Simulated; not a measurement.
**How far is this Mg5O from the hull?**

All numbers below come from DFT PBE, scalar-relativistic, plane waves, PAW. Settings: cutoff 420 eV, Γ-centred meshes spaced at most about 0.3 Å⁻¹, and about 0.25 Å⁻¹ or finer for metals (2π included), Gaussian smearing. No spin polarisation.

Formation energies are uncorrected and refer to the elements' standard structures at the same level (O₂ as a molecule).

These are static total energies at zero pressure.

The competitors are the elements and 2 reference phases of this chemical system (from databases or known types: MgO, MgO2), relaxed at the same level; other known phases may be missing.

The candidate was reached from: MgCd5 type (P-62m).

```cif
data_structure
_symmetry_space_group_name_H-M 'P-62m'
_symmetry_Int_Tables_number 189
_cell_length_a 7.1186
_cell_length_b 7.1186
_cell_length_c 2.9108
_cell_angle_alpha 90.000
_cell_angle_beta 90.000
_cell_angle_gamma 120.000
_cell_volume 127.74
loop_
_atom_site_label
_atom_site_type_symbol
_atom_site_symmetry_multiplicity
_atom_site_Wyckoff_symbol
_atom_site_fract_x
_atom_site_fract_y
_atom_site_fract_z
_atom_site_occupancy
Mg1 Mg 3 f 0.00000 0.23473 0.00000 1
Mg2 Mg 2 d 0.66667 0.33333 0.50000 1
O1 O 1 b 0.00000 0.00000 0.50000 1
```

Question: Is it stable, and against what?

Answer: Not stable. Its formation energy is -0.499 eV/atom. The lowest competing mixture at this composition is this:

```json
{"phase": "Mg", "space group": "-", "source": "element", "share of atoms": "0.6667", "ΔE_f (eV/atom)": "-0.0019"}
{"phase": "MgO", "space group": "Fm-3m (No. 225)", "source": "Materials Project", "share of atoms": "0.3333", "ΔE_f (eV/atom)": "-2.685"}
```

The lowest database cell of Mg (-0.0019) lies slightly below the reference, hence the non-zero entry.

The mixture lies at -0.896 eV/atom, and the candidate lies 0.40 eV/atom above it. The candidate matches no cell in the subsets of the Crystallography Open Database and the Materials Project at hand. The margin is far too high for a likely synthesis.
